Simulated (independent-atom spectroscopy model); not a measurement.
Simulated for a thin foil from relativistic binary-encounter-Bethe cross sections with tabulated yields, Coster-Kronig feeding and branching; no absorption or detector response. Only a fixed set of main lines is modelled (Kα, Kβ; from Sc Lℓ, Lη, Lα, Lβ1-4,6,15, Lγ1-3; from Gd Mα and Mβ, which are rough), and Siegbahn partners within 80 eV are merged at their weighted mean. Lines under 0.5 % are left out. Conditions: 60 keV beam, spectrum up to 10 keV.

Question: Which composition gives this spectrum?

```tsv
energy (keV)	relative intensity
0.348	11.2
0.353	5.4
0.396	12.2
0.400	6.2
0.468	3.3
0.743	7.4
0.760	1.9
0.851	100.0
0.868	27.5
0.940	5.3
3.045	1.7
3.272	0.56
3.443	46.5
3.663	19.5
3.734	8.1
3.905	5.5
4.089	96.2
4.132	2.4
4.376	1.6
4.460	12.3
7.472	80.4
8.265	10.9
```

In this model the signal per atom, relative to the largest, is 0.962 for the peak at 4.089, 1.00 for the peak at 0.851, 0.930 for the peak at 3.443.

A. ScNiSn
B. ScNi₄Sn
C. Sc₂Ni₂Sn₃
D. Sc₂Ni₂Sn

Answer: D. Assignments: 0.348 Sc Lℓ, 0.353 Sc Lη, 0.396 Sc Lα1,2, 0.400 Sc Lβ1, 0.468 Sc Lβ3,4, 0.743 Ni Lℓ, 0.760 Ni Lη, 0.851 Ni Lα1,2, 0.868 Ni Lβ1, 0.940 Ni Lβ3,4, 3.045 Sn Lℓ, 3.272 Sn Lη, 3.443 Sn Lα1,2, 3.663 Sn Lβ1, 3.734 Sn Lβ3,4, 3.905 Sn Lβ2,15, 4.089 Sc Kα1,2, 4.132 Sn Lγ1, 4.376 Sn Lγ2,3, 4.460 Sc Kβ1,3, 7.472 Ni Kα1,2, 8.265 Ni Kβ1,3. Intensity over signal per atom gives Sc 96.2/0.962 ≈ 100, Ni 100.0/1.00 ≈ 100, Sn 46.5/0.930 ≈ 50, in the ratio 2 : 2 : 1.
